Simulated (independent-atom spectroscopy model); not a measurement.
Angle-resolved photoemission from 3.5 nm NiO on GaN

Simulated: angle-resolved photoelectron peak ratio of a uniform film on a substrate, with effective attenuation lengths from TPP-2M inelastic mean free paths (nominal band gaps) corrected for elastic scattering by the single-scattering albedo, Dirac-Hartree-Slater cross sections, magic-angle geometry in the dipole approximation. Angles are from the surface normal. Film NiO (6.17 g/cm³) on GaN (6.15 g/cm³), photon energy 5414.7 eV, peaks Ni 2s (film) and Ga 2s (substrate).

Attenuation lengths: 5.71 nm for the film peak in the film, 5.38 nm for the substrate peak in the film and 5.36 nm in the substrate.

The ratio is R = R∞·[1 − exp(−d/(L_f cos θ))]/exp(−d/(L_s cos θ)), with L_f and L_s the first two lengths and R∞ = 0.9022 the ratio of the bulk signals, which holds the third.

```csv
emission angle (°),film/substrate ratio
0,0.792
10,0.809
20,0.864
30,0.970
40,1.16
45,1.31
50,1.53
55,1.84
```
